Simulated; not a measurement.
### Question
LaMg3 in space group Fm-3m (No. 225; La on 4a, Mg on 4b, Mg on 8c) is relaxed with PBE (plane waves, PAW). What lattice parameters of the conventional cell result?

### Answer
a = 7.509 Å.

The workflow started from a Materials Project entry (that database holds measured and hypothetical structures alike); the Crystallography Open Database files this formula in space group No. 225, but the cells were not matched. Its standing as an ambient phase is unchecked. The PBE relaxation kept the symmetry of its start; whether a distortion lowers the energy is not shown. Spin–orbit coupling is left out wherever it is not named.

Potentials: the later of the program's two PAW sets.
